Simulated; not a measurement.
ZrB2:
```yaml
crystal:
  lattice:
    - [3.15486, 0.00000, 0.00000]
    - [-1.57743, 2.73219, 0.00000]
    - [0.00000, 0.00000, 3.50704]
  atoms:
    - { symbol: Zr, position: [0.00000, 0.00000, 0.00000] }
    - { symbol: B, position: [0.33333, 0.66667, 0.50000] }
    - { symbol: B, position: [0.66667, 0.33333, 0.50000] }
```

Relaxed with PBEsol. Special points in fractions of this cell's reciprocal vectors: Γ (0.000, 0.000, 0.000); M (0.500, 0.000, 0.000); K (0.333, 0.333, 0.000); A (0.000, 0.000, 0.500); L (0.500, 0.000, 0.500); H (0.333, 0.333, 0.500).

Task: List the band energies nearest the Fermi level at these points for plane-wave PAW PBEsol with spin–orbit coupling.

Result: In eV from the Fermi level; about four levels below and three above (degenerate sets whole), none deeper than 8.9 eV; points with the same levels are listed once.

```tsv
k	below	above
Γ	-2.60 -2.60 -2.24 -2.24	3.49 3.49 3.55 3.55
M	-3.00 -3.00 -2.71 -2.71	2.35 2.35 2.40 2.40
K	-2.44 -2.44 -2.42 -2.42	1.62 1.62 1.67 1.67
A	-0.90 -0.90 -0.90 -0.90	0.33 0.33 0.36 0.36
L	-4.14 -4.14 -1.89 -1.89	3.90 3.90 4.22 4.22
H	-2.68 -2.68 -2.56 -2.56	4.25 4.25 6.25 6.25
```

Space group P6/mmm. Symmetry was held in the PBEsol relaxation. The run is not spin-polarised.

Potentials: the earlier of the program's two PAW sets. The files were generated under PBE; for other functionals the program regenerates the frozen cores, and for LDA and PBEsol the local potential too.
